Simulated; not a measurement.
# How the vibrations of NbRh change with volume

All numbers below come from an electronic-structure code, DFT LDA, scalar-relativistic, plane waves, PAW. Cutoff 420 eV, 14×14×12 k-points (Γ-centred), Fermi-Dirac smearing of 0.15 eV. No spin polarisation. Phonons by linear response, acoustic sum rule imposed.

Relaxed structure:
```yaml
crystal:
  lattice:
    - [2.80863, 0.00000, 0.00000]
    - [0.00000, 2.80863, 0.00000]
    - [0.00000, 0.00000, 3.81236]
  atoms:
    - { symbol: Nb, position: [0.00000, 0.00000, 0.00000] }
    - { symbol: Rh, position: [0.50000, 0.50000, 0.50000] }
```

In a metal, frequencies depend on the k mesh and the smearing, soft modes most.

Cells at 0.98 and 1.02 times the equilibrium volume were relaxed in shape and atoms as far as symmetry leaves them free; γ = −d ln ν / d ln V, modes matched by rank.

**Question.** Give the optical frequencies at Γ (cm⁻¹) at the three volumes and the mode Grüneisen parameters.

**Answer.**
| 0.98 V | V | 1.02 V | γ | degeneracy |
| --- | --- | --- | --- | --- |
| 167 | 158 | 150 | 2.63 | 2 |
| 235 | 223 | 211 | 2.71 | 1 |

**Question.** What pressures hold the two strained cells, and what bulk modulus follows?

**Answer.** 5.38 GPa at 0.98 V and -4.83 GPa at 1.02 V, so B = −dP/d ln V ≈ 255 GPa.

Wall times, where recorded: LDA fixed-volume relaxation (2 runs, 2 atoms), 25 to 26 s each; LDA cell relaxation (2 atoms), 31 s; LDA phonon run (3 runs), 78 to 81 s each. They ran on one thread of Arm Neoverse V2. Each time covers all that its run computed. The hosts were shared, so the times are rough. The program was a development build.
